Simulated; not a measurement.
Question: Each is relaxed and computed with PBE in a plane-wave PAW code. Which is the only one with a gap?
A. HfGe, P-6m2 (Hf on 1a, Ge on 1f)
B. HfSi2, Cmcm (Si on 4c, Hf on 4c, Si on 4c)
C. HfSi, P6/mmm (Hf on 3f, Si on 1a, Si on 2d)
D. HfO2, R3m (Hf on 3a, O on 3a, O on 3a)

Answer: D, HfO2, R3m (Hf on 3a, O on 3a, O on 3a). HfO2: gap 1.86 eV (indirect); HfGe: metal; HfSi: metal; HfSi2: metal. Constructed cells (a structure type filled with these elements, in neither database checked): HfO2, R3m (Hf on 3a, O on 3a, O on 3a); HfGe, P-6m2 (Hf on 1a, Ge on 1f); HfSi, P6/mmm (Hf on 3f, Si on 1a, Si on 2d). Not the usual ambient phase: HfO2, R3m (Hf on 3a, O on 3a, O on 3a). Weakly bound layers, chains or molecules computed without a dispersion correction, so cells and soft constants are ill determined: HfO2, R3m (Hf on 3a, O on 3a, O on 3a). All cells were relaxed under the symmetry of their starts (and spin orders); stability against distortions was not tested throughout. Rows with no word on spin ran without spin polarisation. Scalar-relativistic: spin–orbit coupling is off unless named, which matters more the heavier the elements.

Potentials: the later of the program's two PAW sets.
